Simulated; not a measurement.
Here is the system:

NbIr:
```
NbIr
1.0
    2.84021     0.00000     0.00000
    0.00000     2.84021     0.00000
    0.00000     0.00000     3.85722
Ir Nb
1 1
Direct
  0.00000   0.00000   0.00000
  0.50000   0.50000   0.50000
```

This is the PBEsol-relaxed structure. Cartesian axes are those of the cell as given.

### Question
All from PBEsol (plane waves, PAW), unless another level is named. Estimate the Hill bulk and shear moduli.

### Answer
281 and 115 GPa.

### Question
Predict the elastic constants (relaxed ions, GPa).

### Answer
C11 = 464, C12 = 142, C13 = 216, C33 = 461, C44 = 148, C66 = 54.6.

Space group P4/mmm (L1₀ or tetragonal B2). The workflow started from an entry of the Crystallography Open Database (COD). Its standing as an ambient phase is unchecked. Symmetry was held in the PBEsol relaxation; of distortions, only those at the zone centre were tested. The run is not spin-polarised. As this level gives no gap, shear constants depend on the k-mesh and smearing (Fermi–Dirac, 0.1 eV here). Scalar-relativistic: spin–orbit coupling is off unless named, which matters more the heavier the elements.

Potentials: the later of the program's two PAW sets.
